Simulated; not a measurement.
**Stress against strain in Lu**

```yaml
crystal:
  lattice:
    - [3.50990, 0.00000, 0.00000]
    - [-1.75495, 3.03966, 0.00000]
    - [0.00000, 0.00000, 5.56660]
  atoms:
    - { symbol: Lu, position: [0.33333, 0.66667, 0.25000] }
    - { symbol: Lu, position: [0.66667, 0.33333, 0.75000] }
```

Atoms are numbered in the order listed.

The cell comes from COD entry 1538083, which wasn't checked; take it as a given geometry.

Spin–orbit coupling is left out, though it moves levels of the heavy atoms by tenths of an eV or more.

Computed with DFT, PBEsol, all-electron LAPW, scalar-relativistic.

The runs use a Γ-centred 13×13×8 k mesh, Fermi–Dirac smearing of 0.03 eV, basis error target 0.5 meV/atom, no spin polarisation.

The strain is applied along the Cartesian axes of the cell as listed (the other components stay zero). Fractional coordinates are held (clamped ions).

σ is the change of stress from the unstrained cell, whose pressure is -3.38 GPa (positive in compression); in σ tension is positive, so slopes are stress–strain coefficients at that pressure. In a metal the k mesh adds noise.

Only quantities that a quadratic follows smoothly over the whole series are listed; rougher ones are left out.

| εxx = εyy | σzz (GPa) | σxx (GPa) |
| --- | --- | --- |
| -0.0200 | -0.66 | -2.23 |
| 0.0000 | 0.00 | 0.00 |
| 0.0100 | 0.33 | 0.97 |
| 0.0200 | 0.62 | 1.86 |

Problem. Fit the series and read off the stiffness at zero strain.

Solution. Least-squares fits y = p0 + p1 x + p2 x² to the rows give σzz (GPa): p1 = 32.1, p2 = -64; σxx (GPa): p1 = 102, p2 = -460. So C13 + C23 = 32 GPa and C11 + C12 = 102 GPa, for these axes.

Problem. One run, at εxx = εyy = -0.0100, is withheld. Predict its row.

Solution. The fits give -0.32, -1.07; the run gave -0.34, -1.06.

Cost: 5 timed runs behind this (inputs of 2 atoms) needed 63 to 83 s of wall time each (median 81 s), on one thread of Arm Neoverse N1 or Arm Neoverse V1. Launch command: `dft run input.yaml --threads 1 --pin off --max-ram 3072MiB --backend cpu --events-out ev --progress --plain --runs-dir out`. The hosts were shared, and the program was a development build.
